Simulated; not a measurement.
Be$_{2}$Ru:
```yaml
crystal:
  lattice:
    - [0.00000, 3.03706, 3.03706]
    - [3.03706, 0.00000, 3.03706]
    - [3.03706, 3.03706, 0.00000]
  atoms:
    - { symbol: Be, position: [0.62500, 0.62500, 0.62500] }
    - { symbol: Be, position: [0.12500, 0.62500, 0.62500] }
    - { symbol: Be, position: [0.62500, 0.12500, 0.62500] }
    - { symbol: Be, position: [0.62500, 0.62500, 0.12500] }
    - { symbol: Ru, position: [0.25000, 0.25000, 0.25000] }
    - { symbol: Ru, position: [0.00000, 0.00000, 0.00000] }
```

Relaxed with PBEsol. Special points in fractions of this cell's reciprocal vectors: Γ (0.000, 0.000, 0.000); X (0.500, 0.000, 0.500); U (0.625, 0.250, 0.625); K (0.375, 0.375, 0.750); L (0.500, 0.500, 0.500); W (0.500, 0.250, 0.750).

Question: List the band energies nearest the Fermi level at these points for the unnamed program at the PBEsol level (PAW).

Answer: In eV from the Fermi level; about four levels below and three above (degenerate sets whole), none deeper than 8.9 eV; points with the same levels are listed once.

```tsv
k	below	above
Γ	-3.68 -3.68 -3.68 -3.35	0.21 0.21 4.41 4.41 4.41
X	-0.59 -0.59 -0.51 -0.51	1.56 1.56 7.15 7.15
U	-1.09 -0.79 -0.26 -0.11	1.91 2.88 6.66
L	-2.22 -2.22 -0.51 -0.51	0.78 1.88 1.88
W	-0.87 -0.87 -0.70 -0.70	2.68 2.68 6.51 6.51
```

Space group Fd-3m (cubic Laves (MgCu2 type)). The cell is a constructed one: a structure type filled with these elements; neither database checked (COD, Materials Project) lists it. Whether it is the stable phase at ambient conditions was not checked. Symmetry was held in the PBEsol relaxation; its stability against distortions is not shown here. The run is not spin-polarised. Scalar-relativistic: spin–orbit coupling is off unless named, which matters more the heavier the elements.

Potentials: the earlier of the program's two PAW sets. The files were generated under PBE; for other functionals the program regenerates the frozen cores, and for LDA and PBEsol the local potential too.
